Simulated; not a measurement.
LiBr (wurtzite, space group No. 186) at seven volumes, PBEsol in a plane-wave PAW code, shape and atoms relaxed at each. One row is withheld.

| V (Å³/atom) | P (GPa) | gap on the k-mesh (eV) |
|---|---|---|
| 22.302 | 2.40 | 5.06 |
| 23.037 | 1.46 | 4.98 |
| 23.772 | 0.67 | 4.90 |
| 24.508 | 0.00 | 4.82 |
| 25.243 | -0.58 | 4.75 |
| 25.978 | ? | ? |
| 26.713 | -1.49 | 4.63 |

### Question
Fit the shown pressures and predict the withheld one.

### Answer
P = (3/2)B₀(x^(7/2) − x^(5/2))[1 + (3/4)(B′ − 4)(x − 1)] with x = (V₀/V)^(2/3). Least squares on the six rows gives V₀ = 24.503 Å³/atom, B₀ = 20.8 GPa, B′ = 4.33. At V = 25.978, x = 0.9618 and P = -1.07 GPa. The run itself gave -1.07 GPa.

### Question
Do the same for the gap.

### Answer
A parabola in y = ln(V/V₀) gives E_g = 4.82 + (-2.4)y + (2)y² eV; at y = 0.0585 that is 4.69 eV. The run gave 4.69 eV.

Space group P6_3mc (wurtzite). The first step of the workflow began from a Materials Project structure, measured or hypothetical; the Crystallography Open Database copy checked does not list it. It is not the phase usual at ambient conditions (space group No. 225). The cell was relaxed with PBEsol under the symmetry of its start; whether a distortion lowers the energy is not shown. Spin–orbit coupling is left out wherever it is not named.

Potentials: the later of the program's two PAW sets.
